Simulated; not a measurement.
According to plane-wave PAW PBEsol, TiSi$_{2}$ in the orthorhombic phase (Cmcm; Ti on 4c, Si on 4c, Si on 4c) relaxes to a = 3.515 Å, b = 13.344 Å, c = 3.557 Å. Against the elements it lies at -0.67 eV/atom, with no fitted shifts.

Electronic character: metallic (no gap).

The bulk modulus is 137 GPa. The highest mode at Γ lies at 465 cm⁻¹.

The cell was relaxed with PBEsol under the symmetry of its start; of distortions, only those at the zone centre were tested. No spin polarisation was allowed. As this level gives no gap, phonon frequencies hold no LO–TO term and depend on the k-mesh and smearing (Fermi–Dirac, 0.1 eV here). The references are the lowest solids computed at this level, not always the standard phases.

Potentials: the earlier of the program's two PAW sets. The files were generated under PBE; for other functionals the program regenerates the frozen cores, and for LDA and PBEsol the local potential too.
